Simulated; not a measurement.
Hf2NS2:
```xyz
5
Lattice="3.3967 0.0000 0.0000 -1.6984 2.9417 0.0000 0.0000 0.0000 38.0000" Properties=species:S:1:pos:R:3 pbc="T T F"
S      0.0000     1.9611    16.1872
Hf     1.6984     0.9806    17.7257
N      0.0000     0.0000    19.0000
Hf     0.0000     1.9611    20.2743
S      1.6984     0.9806    21.8128
```
The layer is periodic in x and y and isolated along z.

Relaxed with r²SCAN+D4. Special points in fractions of this cell's reciprocal vectors: Γ (0.000, 0.000, 0.000); M (0.500, 0.000, 0.000); K (0.333, 0.333, 0.000).

### Question
List the band energies nearest the Fermi level at these points for the unnamed program at the r²SCAN+D4 level (PAW).

### Answer
In eV from the Fermi level; about four levels below and three above (degenerate sets whole), none deeper than 8.9 eV; points with the same levels are listed once.

```csv
k,below,above
Γ,-2.24 -2.24 -1.09 -1.09,0.68 0.68 1.07
M,-2.70 -2.60 -2.14 -1.14,1.82 3.63 3.80
K,-3.68 -3.68 -3.25 -3.25,1.59 1.59 2.25
```

Space group P-3m1 (M2XT2 MXene (fcc sites)-type). The layer was typed in or built on a layer type; whether it exists free-standing was not checked. Symmetry was held in the r²SCAN+D4 relaxation; its stability against distortions is not shown here. The workflow began spin-polarised and lost its moments. Scalar-relativistic: spin–orbit coupling is off unless named, which matters more the heavier the elements.

Potentials: the later of the program's two PAW sets.
